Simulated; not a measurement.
Fe: no result

We look at Fe: a measured crystal structure (space group Im-3m), with 1 atom per cell. Source: COD entry 9013415, which need not be the ambient phase.

Method: DFT, PBE, PAW, plane waves, scalar-relativistic.

```yaml
crystal:
  lattice:
    - [-1.4275, 1.4275, 1.4275]
    - [1.4275, -1.4275, 1.4275]
    - [1.4275, 1.4275, -1.4275]
  atoms:
    - { symbol: Fe, position: [0.0, 0.0, 0.0], spin: 4.0 }
magnetization:
  spin_polarized: true
hamiltonian:
  xc: pbe
  pseudopotentials: { kind: paw }
basis:
  ecutwfc: 420
kpoints:
  mp_grid: { grid: [14, 14, 14] }
scf:
  occupations: { method: fermi_dirac, width: 0.1 }
  lower_state_search: "off"
  algorithm: density_mixing
  max_iter: 100
  mixing: { algorithm: anderson, ndim: 1, beta: 0.1, preconditioner: none }
output:
  forces: true
  stress: true
```

The starting density is a sum of atomic densities.

With one magnetic atom in the cell its copies can only be parallel; orders in a larger cell may lie lower. Only one magnetic start was run, with no search, so the state need not be the lowest.

Command:
```sh
dft run input.yaml --threads 2 --pin off --max-ram 5120MiB --backend cpu --events-out ev --progress --plain --runs-dir out
```

Time: 7.7 s on 2 threads of Arm Neoverse V1 (shared host), peak memory 0.23 GiB.

```
SCF iter   1: F=—  HF=-4480.173585 eV  |F-HF|=—  |Δ(HF+E_count)|=         —  Δρ=1.18e-1 (↑1.18e-1 ↓7.54e-2)  dr2=2.22e-1  dr2_m=9.66e-1  M=2.755 μB ∫|m|=2.820 μB  β_m=0.32  ethr=1.39e-3  ⟨swp⟩=1.0  Hψ=18374  notcnv=0
Mixer restart at iter 1: flushing history
spin-set hold released at iteration 1 (the charge has settled, or the pull on large starting moments outlasts its swing): the magnetisation degrees of freedom join the quasi-Newton model from the next iteration; the mixer history was flushed
SCF iter   2: F=—  HF=-4480.259988 eV  |F-HF|=—  |Δ(HF+E_count)|=   8.64e-2  Δρ=8.30e-2 (↑8.30e-2 ↓5.45e-2)  dr2=1.06e-1  dr2_m=4.85e-1  M=2.697 μB ∫|m|=2.787 μB  β_m=0.40  ethr=1.39e-3  ⟨swp⟩=1.9  Hψ=3527  notcnv=0
SCF iter   3: F=—  HF=-4480.303594 eV  |F-HF|=—  |Δ(HF+E_count)|=   4.36e-2  Δρ=5.48e-2 (↑5.48e-2 ↓3.57e-2)  dr2=5.30e-2  dr2_m=2.06e-1  M=2.636 μB ∫|m|=2.754 μB  β_m=0.40  ethr=6.65e-4  ⟨swp⟩=1.5  Hψ=3566  notcnv=0
SCF iter   4: F=—  HF=-4480.320924 eV  |F-HF|=—  |Δ(HF+E_count)|=   1.73e-2  Δρ=3.69e-2 (↑3.69e-2 ↓2.40e-2)  dr2=2.76e-2  dr2_m=9.08e-2  M=2.592 μB ∫|m|=2.730 μB  β_m=0.40  ethr=3.31e-4  ⟨swp⟩=1.1  Hψ=3047  notcnv=0
SCF iter   5: F=—  HF=-4480.332552 eV  |F-HF|=—  |Δ(HF+E_count)|=   1.16e-2  Δρ=2.56e-2 (↑2.56e-2 ↓1.67e-2)  dr2=1.58e-2  dr2_m=4.16e-2  M=2.560 μB ∫|m|=2.712 μB  β_m=0.40  ethr=1.73e-4  ⟨swp⟩=1.0  Hψ=2984  notcnv=0
SCF iter   6: F=—  HF=-4480.344010 eV  |F-HF|=—  |Δ(HF+E_count)|=   1.15e-2  Δρ=1.85e-2 (↑1.85e-2 ↓1.21e-2)  dr2=9.99e-3  dr2_m=2.03e-2  M=2.537 μB ∫|m|=2.696 μB  β_m=0.40  ethr=9.87e-5  ⟨swp⟩=1.0  Hψ=3015  notcnv=0
SCF iter   7: F=—  HF=-4480.356125 eV  |F-HF|=—  |Δ(HF+E_count)|=   1.21e-2  Δρ=1.42e-2 (↑1.42e-2 ↓9.29e-3)  dr2=6.90e-3  dr2_m=1.10e-2  M=2.519 μB ∫|m|=2.682 μB  β_m=0.40  ethr=6.25e-5  ⟨swp⟩=1.0  Hψ=3014  notcnv=0
SCF iter   8: F=—  HF=-4480.368438 eV  |F-HF|=—  |Δ(HF+E_count)|=   1.23e-2  Δρ=1.15e-2 (↑1.15e-2 ↓7.61e-3)  dr2=5.09e-3  dr2_m=6.76e-3  M=2.503 μB ∫|m|=2.667 μB  β_m=0.40  ethr=4.31e-5  ⟨swp⟩=1.0  Hψ=2949  notcnv=0
[... 82 iterations left out ...]
SCF iter  91: F=—  HF=-4480.497704 eV  |F-HF|=—  |Δ(HF+E_count)|=   1.20e-6  Δρ=5.65e-5 (↑5.65e-5 ↓4.40e-5)  dr2=4.00e-8  dr2_m=2.54e-7  M=2.205 μB ∫|m|=2.324 μB  β_m=0.40  ethr=2.83e-10  ⟨swp⟩=1.5  Hψ=3109  notcnv=0
SCF iter  92: F=—  HF=-4480.497705 eV  |F-HF|=—  |Δ(HF+E_count)|=   1.06e-6  Δρ=5.31e-5 (↑5.31e-5 ↓4.14e-5)  dr2=3.54e-8  dr2_m=2.24e-7  M=2.205 μB ∫|m|=2.324 μB  β_m=0.40  ethr=2.50e-10  ⟨swp⟩=1.5  Hψ=3111  notcnv=0
SCF iter  93: F=—  HF=-4480.497706 eV  |F-HF|=—  |Δ(HF+E_count)|=   9.38e-7  Δρ=4.99e-5 (↑4.99e-5 ↓3.89e-5)  dr2=3.13e-8  dr2_m=1.98e-7  M=2.205 μB ∫|m|=2.324 μB  β_m=0.40  ethr=2.21e-10  ⟨swp⟩=1.5  Hψ=3111  notcnv=0
SCF iter  94: F=—  HF=-4480.497706 eV  |F-HF|=—  |Δ(HF+E_count)|=   8.29e-7  Δρ=4.69e-5 (↑4.69e-5 ↓3.65e-5)  dr2=2.77e-8  dr2_m=1.75e-7  M=2.205 μB ∫|m|=2.324 μB  β_m=0.40  ethr=1.96e-10  ⟨swp⟩=1.5  Hψ=3107  notcnv=0
SCF iter  95: F=—  HF=-4480.497707 eV  |F-HF|=—  |Δ(HF+E_count)|=   7.33e-7  Δρ=4.41e-5 (↑4.41e-5 ↓3.43e-5)  dr2=2.44e-8  dr2_m=1.54e-7  M=2.205 μB ∫|m|=2.324 μB  β_m=0.40  ethr=1.73e-10  ⟨swp⟩=3.0  Hψ=6989  notcnv=0
SCF iter  96: F=—  HF=-4480.497708 eV  |F-HF|=—  |Δ(HF+E_count)|=   6.49e-7  Δρ=4.14e-5 (↑4.14e-5 ↓3.22e-5)  dr2=2.16e-8  dr2_m=1.36e-7  M=2.205 μB ∫|m|=2.324 μB  β_m=0.40  ethr=1.53e-10  ⟨swp⟩=3.0  Hψ=6953  notcnv=0
SCF iter  97: F=—  HF=-4480.497708 eV  |F-HF|=—  |Δ(HF+E_count)|=   5.73e-7  Δρ=3.90e-5 (↑3.90e-5 ↓3.03e-5)  dr2=1.91e-8  dr2_m=1.21e-7  M=2.205 μB ∫|m|=2.324 μB  β_m=0.40  ethr=1.35e-10  ⟨swp⟩=3.0  Hψ=6921  notcnv=0
SCF iter  98: F=—  HF=-4480.497709 eV  |F-HF|=—  |Δ(HF+E_count)|=   5.07e-7  Δρ=3.66e-5 (↑3.66e-5 ↓2.85e-5)  dr2=1.69e-8  dr2_m=1.07e-7  M=2.204 μB ∫|m|=2.324 μB  β_m=0.40  ethr=1.19e-10  ⟨swp⟩=3.0  Hψ=6861  notcnv=0
SCF iter  99: F=—  HF=-4480.497709 eV  |F-HF|=—  |Δ(HF+E_count)|=   4.48e-7  Δρ=3.45e-5 (↑3.45e-5 ↓2.68e-5)  dr2=1.50e-8  dr2_m=9.42e-8  M=2.204 μB ∫|m|=2.324 μB  β_m=0.40  ethr=1.06e-10  ⟨swp⟩=3.0  Hψ=6825  notcnv=0
SCF iter 100: F=—  HF=-4480.497710 eV  |F-HF|=—  |Δ(HF+E_count)|=   3.96e-7  Δρ=3.24e-5 (↑3.24e-5 ↓2.52e-5)  dr2=1.32e-8  dr2_m=8.32e-8  M=2.204 μB ∫|m|=2.323 μB  β_m=0.40  ethr=9.35e-11  ⟨swp⟩=3.0  Hψ=6789  notcnv=0
did not converge after 100 iterations: onsite_residual = 4.37e-6 (threshold 1.00e-7), under the density mixer `anderson` [...]
```

Q: What is the cause, and what cures it?

A: The test that isn't met at the end is that of the on-site occupations (PAW one-centre and Hubbard) (residual 4.37e-6 eV). With simple mixing and a small β each step removes only a small part of the error. Changes that cure it: mixing history raised to 8 (19 iterations); iteration limit raised to 200 (131 iterations). No help: β raised to 0.5 (cycles, last residual 9e+00 eV).
